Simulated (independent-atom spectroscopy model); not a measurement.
**Electron backscattering and penetration of Ta₄Ni₂N**

Material: Ta₄Ni₂N, density 14.491 g/cm³ (from a DFT-relaxed cell). Monte Carlo simulation with 6000 electron tracks, free-atom Dirac elastic cross sections and the Joy-Luo stopping power; no straggling, secondaries or channelling.

Beam tilt 60° from the normal.

| beam (keV) | backscatter coefficient | mean exit energy / beam energy | depth holding 99 % of tracks (nm) | median deposition depth (nm) | radius holding 90 % of exits (nm) |
| --- | --- | --- | --- | --- | --- |
| 10 | 0.59 | 0.81 | 210 | 52 | 110 |
| 25 | 0.62 | 0.83 | 860 | 230 | 470 |
| 50 | 0.63 | 0.84 | 2700 | 710 | 1400 |

Run: 1.7 s of CPU time on 1 thread of Intel(R) Xeon(R) Processor @ 2.60GHz (shared host), peak memory 0.87 GiB.
